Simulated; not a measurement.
Lattice vibrations of Al3GaSb4 at Γ

These are results of DFT PBEsol, scalar-relativistic, plane waves, PAW, not measurements. Cutoff 420 eV, 6×6×6 k-points (Γ-centred), fixed occupations. No spin polarisation. Phonons by linear response, acoustic sum rule imposed.

The cell, relaxed at this level:
```xyz
8
Lattice="6.1466 0.0000 0.0000 0.0000 6.1466 0.0000 0.0000 0.0000 6.1466" Properties=species:S:1:pos:R:3 pbc="T T T"
Al    3.0733    3.0733    0.0000
Al    3.0733    0.0000    3.0733
Al    0.0000    3.0733    3.0733
Ga    0.0000    0.0000    0.0000
Sb    4.6139    4.6139    1.5327
Sb    4.6139    1.5327    4.6139
Sb    1.5327    4.6139    4.6139
Sb    1.5327    1.5327    1.5327
```

The cell was built by swapping an element in a database structure (itself possibly hypothetical) and relaxing; it need not be the stable form of this composition. The run warned that the force constants aren't converged on this k mesh, so the frequencies and all that is formed from them are rough.

(1) Is this structure stable against zone-centre distortions?

(2) List the optical modes at Γ (i marks imaginary ones).

Results:

(1) Yes, at Γ: no optical mode is imaginary. Strains and other wave vectors aren't tested by this run.

(2)
```tsv
frequency (meV)	degeneracy	IR intensity of the level ((D/Å)²/amu)
6.9	3	0.03
7.8	3	0.00
18.4	1	0.00
19.0	2	0.00
25.1	3	4.55
35.8	3	0.00
37.9	3	22.56
40.5	3	8.40
```

Cost: 1 run of about 9.9 core-minutes, on Intel Xeon 6975P-C (Granite Rapids) (shared hosts).